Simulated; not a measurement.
## Settings compared: NaP$_{3}$

The input file (plane waves):

```yaml
crystal:
  lattice:
    - [4.416399, 3.498937, 0.0]
    - [4.416399, -3.498937, 0.0]
    - [2.17419, 0.0, -5.012246]
  atoms:
    - { symbol: P, position: [0.0105, 0.0105, 0.6906] }
    - { symbol: P, position: [0.9895, 0.9895, 0.3094] }
    - { symbol: Na, position: [0.3382, 0.3382, 0.8523] }
    - { symbol: Na, position: [0.6618, 0.6618, 0.1477] }
    - { symbol: P, position: [0.3964, 0.8844, 0.6795] }
    - { symbol: P, position: [0.1156, 0.6036, 0.3205] }
    - { symbol: P, position: [0.6036, 0.1156, 0.3205] }
    - { symbol: P, position: [0.8844, 0.3964, 0.6795] }
  symmetry: { tolerance: 0.0003 }
kpoints:
  mp_grid: { grid: [4, 4, 4], shift: [0, 0, 0] }
magnetization:
  spin_polarized: false
scf:
  occupations: { method: cold, width: 0.0508 }
hamiltonian:
  pseudopotentials: { kind: paw }
  xc: r2scan
basis:
  ecutwfc: 500
output:
  forces: true
  stress: true
  eigenvalues: true
```

The command:

```bash
dft run input.yaml --threads 1 --pin off --max-ram 2560MiB --backend cpu --events-out ev --progress --plain --runs-dir out
```

Origin of the cell: a known structure type with other elements, at an estimated volume, so it need not be a known compound.

Output of this run (shortened):

```
SCF iter   1: F=—  HF=-7533.718031 eV  Δρ=7.41e-3  dr2=7.98e-2  dr2_τ=6.00e-2  defer=11
SCF iter   2: F=—  HF=-7533.769347 eV  S|Δr|=    0.00e0  Δρ=3.77e-3  dr2=2.37e-2  dr2_τ=6.48e-4  defer=57
SCF iter   3: F=—  HF=-7533.765044 eV  S|Δr|=    0.00e0  Δρ=7.16e-4  dr2=9.80e-4  dr2_τ=6.96e-5  defer=33
SCF iter   4: F=—  HF=-7533.765051 eV  S|Δr|=    0.00e0  Δρ=1.94e-4  dr2=1.02e-4  dr2_τ=7.25e-6  defer=33
SCF iter   5: F=—  HF=-7533.765062 eV  S|Δr|=    0.00e0  Δρ=7.96e-5  dr2=1.08e-5  dr2_τ=4.49e-7  defer=33
SCF iter   6: F=—  HF=-7533.765015 eV  S|Δr|=    0.00e0  Δρ=1.18e-5  dr2=2.84e-7  dr2_τ=2.64e-8  defer=33
SCF iter   7: F=-7533.765015 eV  HF=-7533.765015 eV  S|Δr|=    0.00e0  Δρ=2.18e-6  dr2=8.49e-9  dr2_τ=1.09e-9
SCF 1 converged in 7 iterations: F = -7533.765015 eV  dr2 = 8.49e-9
SCF converged after 7 iterations
Stability not checked: this state was not tested for a lower state beside it, because cold or Methfessel-Paxton smearing, or corrected tetrahedra, fill the levels in a way that the test cannot read (fill_not_monotonic; […]
Free energy (F): -7533.765015 eV
Harris-Foulkes:  -7533.765015 eV  (|F-HF|=4.10e-9)
Internal energy: -7533.765908 eV  (E = F + TS)
E sigma→0 (E₀):  -7533.765313 eV
Entropy (-TS):   0.000893 eV (0.112 meV/atom)
Fermi energy:    5.996257 eV
--- Per-component energies (eV) ---
  E_band       = -414.275668
  E_kinetic    = 670.117976
  E_local      = -3021.371779  (includes V_loc(G=0)·N_el)
  E_nonlocal   = 433.213226
  E_hartree    = 1066.814069
  E_xc         = -426.292275
  E_vxc        = -504.892797  (∫ρ·V_xc dr)
  E_paw        = -3990.486065  (= ΣΔE_a)
  E_vpaw       = -153.001418  (= ΣTr[D̂ρ^β])
  E_aug_tail   = 0.000001  (compensation charges beyond the density's cutoff)
  E_vtau       = 28.029476  (kinetic-family band-sum trace: ∫τ·v_τ [+ j·A + Jᵃ·Aᵃ] dr)
  E_ewald      = -2265.163473
  E_core_change = -0.597588  (= ΣΔE_core)
  E_smearing   = 0.000893  (= −TS)
  Σ components = -7533.765015   (vs F -7533.765015, Δ=0.00e0)
--- Forces (eV/Å), atoms counted from 1 ---
[… 3 lines left out …]
  atom   4  Na    -0.187341     0.000000     0.239396
  atom   5  P      0.722599     0.798021    -0.025672
  atom   6  P     -0.722599     0.798021     0.025672
  atom   7  P     -0.722599    -0.798021     0.025672
  atom   8  P      0.722599    -0.798021    -0.025672
  max |Σ_I F_I| component: 1.11e-16 eV/Å
--- Stress (GPa, compression-positive) ---
        5.538337      -0.000000      -1.022910
       -0.000000       5.990935       0.000000
       -1.022910       0.000000       3.690574
  P = ⅓ Tr σ = 5.0733 GPa (50.733 kbar)
```

The same input was run again with these changes:

1. `hamiltonian.xc` r2scan → rpbe; `scf.initial_density.chi_scale` default → 0.0
2. `kpoints.mp_grid.grid` [4, 4, 4] → [6, 6, 6]; `magnetization` { spin_polarized: false } → { spin_polarized: true } (starts: ferro); `basis.ecutrho_ratio` default → 8; typed moments: P1 1, P2 1, Na3 2, Na4 2, P5 2, P6 2, P7 3, P8 3
3. `kpoints.mp_grid.grid` [4, 4, 4] → [1, 1, 1]; `scf.occupations.method` cold → fermi_dirac; `scf.occupations.width` 0.0508 → 0.2
4. `crystal.atoms[0].symbol` P → Xx; `scf.max_iter` default → 60

```
 run            end  SCF iterations  P (GPa)  max force component (eV/Å)  moment (μB)  ΔE(σ→0) (meV/atom)
base      converged               7     5.07                       0.798            –                   0
   1      converged               8     7.96                       0.990            –                   –
   2      converged              24     5.04                       0.771         0.00               -0.98
   3      converged               8     3.64                       2.456            –               -7.99
   4  input refused               0        –                           –            –                   –
```

Energies are compared only where functional, datasets, charge and starting cell are the same.

Not properties of the system: run 3 (too coarse or loose: `kpoints.mp_grid.grid` = [1, 1, 1], `scf.occupations.width` = 0.2).

Caveats of the base run: the k mesh is coarse if the cell is a metal.

Run 1: forces of this functional can be a tenth off on datasets made under PBE.
Run 2: a starting moment was lost.
Run 3: wide smearing.

The base run took 8.4 s of wall time on 1 CPU thread(s) of a shared host, from the program's own first density.
